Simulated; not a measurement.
What strain does to BeSnP2 (ordering on zincblende)

BeSnP2 as one 4-atom ordering (R3m) on the zincblende lattice, relaxed with r2SCAN. Space group R3m (No. 160), trigonal; conventional cell a = 3.838 Å, c = 18.903 Å, 20.09 Å³ an atom. Around Be lie 4 P at 2.24–2.25 Å; around Sn lie 4 P at 2.46–2.51 Å; around P lie 3 Be at 2.25 Å and 1 Sn at 2.46 Å; around P lie 1 Be at 2.24 Å and 3 Sn at 2.51 Å.

The axes x, y and z are those of this cell:
```
CELL_PARAMETERS angstrom
1.91885 1.10785 6.30084
-1.91885 1.10785 6.30084
0.00000 -2.21570 6.30084
ATOMIC_POSITIONS crystal
Be 0.00690 0.00690 0.00690
Sn 0.49238 0.49238 0.49238
P 0.36227 0.36227 0.36227
P 0.88845 0.88845 0.88845
```

Unstrained: The PBE gap is indirect, 0.522 eV (Γ to F), below the direct gap of 0.836 eV at Γ. With r2SCAN the valence top lies at Γ and the conduction bottom at F, 0.772 eV higher; the smallest vertical gap, at Γ, is 1.207 eV. With HSE06 the valence top lies at Γ and the conduction bottom at F, 1.210 eV higher; the smallest vertical gap, at Γ, is 1.620 eV. Meshes: PBE 8×8×8, r2SCAN 8×8×8, HSE06 6×6×6. Strains are changes of length per length, and xy shears are angles. After each strain the atoms were relaxed again with r2SCAN within the symmetry that the strain leaves, so tilts or polar shifts that break it weren't tested; points keep the names that they have in the unstrained zone. The calculation is spin-unpolarised, and the structure need not be a phase that has been made.

Changes of the least gap in eV (an overlap counts as a negative gap):
```csv
strain,volume change (%),space group,PBE,r2SCAN,HSE06,"energy rise, r2SCAN (meV/atom)"
isotropic -1.5 % on every length,-4.4,R3m,+0.019,+0.016,+0.012,10.1
"xy shear, engineering strain (angle) -2.5 %",0.0,P1,-0.177,-0.183,–,2.2
"epitaxial -1.0 % in the xy plane, free normal strain +0.45 %",-1.5,R3m,-0.040,-0.049,-0.044,2.2
uniaxial +0.5 % along x,+0.5,Cm,-0.032,-0.031,–,0.2
```

Isotropic -1.5 % on every length. HSE06: the gap goes from 1.210 to 1.222 eV (+0.012 eV); with r2SCAN the top three valence levels at Γ, grouped 2+1 from the top over 391 meV, become 2+1 over 340 meV. Stress change with r2SCAN, compression positive: xx +3.72, yy +3.72, zz +3.91 GPa. For HSE06, dE_g/d ln V = -0.3 eV over this step.

Xy shear, engineering strain (angle) -2.5 %. r2SCAN: the gap goes from 0.772 to 0.589 eV (-0.183 eV); the F points, equivalent before, split by 150 meV, and the conduction bottom lies at those like (0, 1/2, 1/2); with r2SCAN the top three valence levels at Γ, grouped 2+1 from the top over 391 meV, become 1+1+1 over 465 meV. Stress change with r2SCAN, compression positive: xx +0.01, yy +0.06, zz 0.00, xy +1.41, xz -0.30 GPa.

Epitaxial -1.0 % in the xy plane, free normal strain +0.45 %. HSE06: the gap goes from 1.210 to 1.166 eV (-0.044 eV); with r2SCAN the top three valence levels at Γ, grouped 2+1 from the top over 391 meV, become 2+1 over 460 meV. Stress change with r2SCAN, compression positive: xx +1.82, yy +1.82, zz -0.02 GPa.

Uniaxial +0.5 % along x, other directions held. r2SCAN: the gap goes from 0.772 to 0.741 eV (-0.031 eV); the F points, equivalent before, split by 32 meV, and the conduction bottom lies at those like (1/2, 1/2, 0); with r2SCAN the top three valence levels at Γ, grouped 2+1 from the top over 391 meV, become 1+1+1 over 395 meV. Stress change with r2SCAN, compression positive: xx -0.75, yy -0.19, zz -0.18, yz +0.06 GPa.

No spin-orbit coupling is included; it can move band edges with weight on the heavy atoms by tenths of an eV.

The splittings at Γ are without spin-orbit coupling, which regroups them where it is of like size or larger.

Wall-clock times with 4 atoms in the input: PBE single point (5 runs), 5 to 21 s each; r2SCAN single point (5 runs), 10 to 41 s each; HSE06 single point (3 runs), 3.8 to 4.9 min each. They ran on 2 threads (processor not recorded). Launch command: `dft run input.yaml --threads 2 --pin off --max-ram 2211MiB --backend cpu --events-out ev --progress --plain --runs-dir out`. This isn't a like-for-like benchmark. The program was a development build.
